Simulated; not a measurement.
InPd:
```
CELL_PARAMETERS angstrom
      3.26573     0.00000     0.00000
      0.00000     3.26573     0.00000
      0.00000     0.00000     3.27641
ATOMIC_POSITIONS crystal
  In 0.50000 0.50000 0.50000
  Pd 0.00000 0.00000 0.00000
```

Relaxed with r²SCAN. Special points in fractions of this cell's reciprocal vectors: Γ (0.000, 0.000, 0.000); X (0.000, 0.500, 0.000); M (0.500, 0.500, 0.000); Z (0.000, 0.000, 0.500); R (0.000, 0.500, 0.500); A (0.500, 0.500, 0.500).

### Question
List the band energies nearest the Fermi level at these points for r²SCAN (plane waves, PAW).

### Answer
In eV from the Fermi level; about four levels below and three above (degenerate sets whole), none deeper than 8.9 eV; points with the same levels are listed once.

| k | below | above |
|---|---|---|
| Γ | -4.13 -4.13 -2.52 -2.52 -2.51 | 4.37 4.46 4.46 |
| X | -3.54 -3.52 -2.59 -1.29 | 9.98 10.06 10.09 |
| M | -2.96 -2.96 -2.50 -2.50 -1.93 | 1.54 2.57 9.96 |
| Z | -3.52 -3.52 -2.58 -1.32 | 10.03 10.03 10.11 |
| R | -2.95 -2.94 -2.53 -2.51 -1.94 | 1.52 2.54 10.03 |
| A | -5.22 -5.22 -5.22 -1.90 -1.89 | 0.16 3.89 3.89 3.90 |

Space group P4/mmm (nearly CsCl type). The cell lies within 0.08 Å of space group Pm-3m (CsCl type), so the lower symmetry may be a remainder of the relaxation. The r²SCAN relaxation kept the symmetry of its start. The run is not spin-polarised. Spin–orbit coupling is left out wherever it is not named.

Potentials: the earlier of the program's two PAW sets. The files were generated under PBE; for other functionals the program regenerates the frozen cores, and for LDA and PBEsol the local potential too.
